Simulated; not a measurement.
Starting cell, PtAs2 (space group Pa-3):

```xyz
12
Lattice="6.0584 0.0000 0.0000 0.0000 6.0584 0.0000 0.0000 0.0000 6.0584" Properties=species:S:1:pos:R:3 pbc="T T T"
As     2.3228     2.3228     2.3228
As     3.7357     3.7357     3.7357
As     0.7065     3.7357     5.3520
As     5.3520     2.3228     0.7065
As     5.3520     0.7065     3.7357
As     0.7065     5.3520     2.3228
As     3.7357     5.3520     0.7065
As     2.3228     0.7065     5.3520
Pt     0.0000     0.0000     0.0000
Pt     3.0292     0.0000     3.0292
Pt     3.0292     3.0292     0.0000
Pt     0.0000     3.0292     3.0292
```

The atoms are displaced by Q × the pattern below (from a DFPT mode at Γ, largest move 1; Q in Å), at fixed cell. It is one choice among 3 degenerate patterns.

```json
[
 {"atom": "As1", "x": "0.002", "y": "0.040", "z": "0.217"},
 {"atom": "As2", "x": "0.002", "y": "0.040", "z": "0.217"},
 {"atom": "As3", "x": "0.002", "y": "0.040", "z": "-0.217"},
 {"atom": "As4", "x": "0.002", "y": "0.040", "z": "-0.217"},
 {"atom": "As5", "x": "-0.002", "y": "0.040", "z": "0.217"},
 {"atom": "As6", "x": "-0.002", "y": "0.040", "z": "0.217"},
 {"atom": "As7", "x": "-0.002", "y": "0.040", "z": "-0.217"},
 {"atom": "As8", "x": "-0.002", "y": "0.040", "z": "-0.217"},
 {"atom": "Pt9", "x": "0.126", "y": "-0.031", "z": "0.992"},
 {"atom": "Pt10", "x": "0.126", "y": "-0.031", "z": "-0.992"},
 {"atom": "Pt11", "x": "-0.126", "y": "-0.031", "z": "0.992"},
 {"atom": "Pt12", "x": "-0.126", "y": "-0.031", "z": "-0.992"}
]
```

Level of theory: PBE (plane waves to 420 eV, PAW, scalar-relativistic). k mesh 5×5×5 (Γ-centred), Fermi-Dirac smearing 0.05 eV. As the smearing reaches across the gap at some points, energies and forces of such displacements shift with the k mesh and the smearing. PtAs2 is run without spin polarisation. PtAs2 was relaxed with its symmetry unable to fall. Spin-orbit coupling is left out, though Pt is heavy.

At one point of the scan the forces (eV/Å) are:

```csv
atom,Fx,Fy,Fz
As1,-0.009,0.003,0.094
As2,0.012,0.024,0.043
As3,0.012,0.024,-0.043
As4,-0.009,0.003,-0.094
As5,-0.012,0.024,0.043
As6,0.009,0.003,0.094
As7,0.009,0.003,-0.094
As8,-0.012,0.024,-0.043
Pt9,0.112,-0.027,0.866
Pt10,0.112,-0.027,-0.866
Pt11,-0.112,-0.027,0.866
Pt12,-0.112,-0.027,-0.866
```

### Question
Which point is it?
A) Q = -0.120 Å
B) Q = -0.030 Å
C) Q = -0.060 Å
D) Q = -0.090 Å

### Answer
C, Q = -0.060 Å

(For displaced atoms, the force is minus the slope of the energy, and its curvature is a force constant, which sets phonon frequencies.)
